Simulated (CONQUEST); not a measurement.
A self-consistent single point of CdS (P6_3mc, 8 atoms in the cell; from Materials Project mp-672).

```yaml
crystal:
  lattice:
    - [4.16884, 0.00000, 0.00000]
    - [0.00000, 7.22064, 0.00000]
    - [0.00000, 0.00000, 6.77962]
  atoms:
    - { symbol: Cd, position: [0.50000, 0.16667, 0.50022] }
    - { symbol: Cd, position: [0.00000, 0.33333, 0.00022] }
    - { symbol: Cd, position: [0.00000, 0.66667, 0.50022] }
    - { symbol: Cd, position: [0.50000, 0.83333, 0.00022] }
    - { symbol: S, position: [0.50000, 0.16667, 0.87678] }
    - { symbol: S, position: [0.00000, 0.33333, 0.37678] }
    - { symbol: S, position: [0.00000, 0.66667, 0.87678] }
    - { symbol: S, position: [0.50000, 0.83333, 0.37678] }
```

All values come from this method and carry its errors: CONQUEST 1.3 with PBE+D2, numerical atomic orbitals double-zeta with polarisation (the shipped basis), PseudoDojo norm-conserving potentials made for PBE.

CONQUEST settings:

- basis = DZP
- Diag.MPMeshX, Y, Z = 8 5 5
- potentials = PseudoDojo norm-conserving PBE
- Grid.GridCutoff = 140 Ha
- DM.SolutionMethod = diagon
- Diag.SmearingType = 1
- Diag.kT = 0.000735 Ha
- General.DFT_D2 = true
- Diag.GammaCentred = true
- Diag.MPOrder = 0
- minE.SCTolerance = 1.0e-07
- SC.MaxIters = 100
- SC.LinearMixingFactor = 0.3
- AtomMove.TypeOfRun = static

Results:

- Number of valence electrons: 104
- Number of bands: 128
- Number of k-points after the program's reduction: 113
- Size of the basis: 128
- Number of SCF iterations: 8
- FFT grid: 48 × 80 × 72
- Free energy E − TS: -20290.7748 eV
- Pressure: -0.61 GPa

Stress (GPa, positive for compression):
```
-0.60   0.00   0.00
 0.00  -0.61   0.00
 0.00   0.00  -0.64
```

For comparison: a first run (DFT, PBE, numerical atomic orbitals double-zeta with polarisation (the shipped basis), PseudoDojo norm-conserving potentials made for PBE) was changed to give this one (General.DFT_D2: default → true), and from it to this one the pressure goes from 1.96 to -0.61 GPa.

The program uses no crystal symmetry, so grid and mesh can part values that symmetry would make equal. The atom-centred basis is finite, which shifts total energies and pressures against plane waves. The structure comes from a collection of computed structures, made at another level of theory; the collection holds predicted forms beside known ones.

Cost on one core: around 2.2 core-minutes (rough).
